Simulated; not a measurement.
SiGe (wurtzite, P6_3mc) at seven volumes, DFT-HSE06 with PAW potentials, shape and atoms relaxed at each. One row is withheld.

| V (Å³/atom) | P (GPa) | gap on the k-mesh (eV) |
|---|---|---|
| 19.450 | 9.89 | 0.80 |
| 20.091 | 6.05 | 0.87 |
| 20.732 | ? | ? |
| 21.373 | 0.00 | 0.98 |
| 22.015 | -2.37 | 0.98 |
| 22.656 | -4.38 | 0.89 |
| 23.297 | -6.08 | 0.80 |

**Question.** Fit the shown pressures and predict the withheld one.

**Answer.** P = (3/2)B₀(x^(7/2) − x^(5/2))[1 + (3/4)(B′ − 4)(x − 1)] with x = (V₀/V)^(2/3). Least squares on the six rows gives V₀ = 21.373 Å³/atom, B₀ = 85.3 GPa, B′ = 4.39. At V = 20.732, x = 1.0205 and P = 2.78 GPa. The run itself gave 2.78 GPa.

**Question.** Do the same for the gap.

**Answer.** A parabola in y = ln(V/V₀) gives E_g = 0.98 + (-0.1)y + (-23)y² eV; at y = -0.0305 that is 0.96 eV. The run gave 0.93 eV. The parabola is a poor form here: the gap rises almost linearly with volume up to V₀ and falls almost linearly from 22.015 Å³/atom on, which suggests that a different band edge sets the gap on each side. A straight line between the two neighbouring rows comes closer.

A made-up cell: these elements were put on the sites of a structure type; the Crystallography Open Database copy checked does not list it. Whether it is the stable phase at ambient conditions was not checked. The cell was relaxed with HSE06 under the symmetry of its start; whether a distortion lowers the energy is not shown. Scalar-relativistic: spin–orbit coupling is off unless named, which matters more the heavier the elements.

Potentials: the later of the program's two PAW sets.
